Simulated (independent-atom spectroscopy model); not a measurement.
X-ray reflectivity of CdTe / SiO₂

Simulated: specular X-ray reflectivity by Parratt recursion with Névot-Croce roughness and Henke factors; no beam divergence or background; θ is the grazing angle of incidence, not 2θ. Photon energy 8047.8 eV; layers from the top.

```tsv
layer	density (g/cm³)	thickness (nm)	roughness of its top (nm)
CdTe	5.62	4.87	0.61
SiO₂	2.2	substrate	0.52
```

(θ (°), log₁₀ R): (0.100, -0.04), (0.150, -0.06), (0.200, -0.10), (0.250, -0.51), (0.300, -0.75), (0.350, -0.95), (0.400, -1.14), (0.450, -1.33), (0.500, -1.52), (0.550, -1.71), (0.600, -1.92), (0.650, -2.14), (0.700, -2.38), (0.750, -2.65), (0.800, -2.95), (0.850, -3.30), (0.900, -3.69), (0.950, -4.06), (1.000, -4.17), (1.050, -4.05), (1.100, -3.91), (1.150, -3.82), (1.200, -3.78), (1.250, -3.78), (1.300, -3.82), (1.350, -3.88), (1.400, -3.97), (1.450, -4.08), (1.500, -4.22), (1.550, -4.39), (1.600, -4.59), (1.650, -4.83), (1.700, -5.13), (1.750, -5.51), (1.800, -6.03), (1.850, -6.57), (1.900, -6.33), (1.950, -5.99), (2.000, -5.78), (2.050, -5.67), (2.100, -5.62), (2.150, -5.62), (2.200, -5.65), (2.250, -5.71), (2.300, -5.80), (2.350, -5.92), (2.400, -6.06), (2.450, -6.24), (2.500, -6.45), (2.550, -6.71)

The reflectivity stays below one half from 0.25° on. Away from its ends the grid shows 2 minima deeper than 0.02 in log₁₀ R, and log₁₀ R is -6.7 at 2.55°.
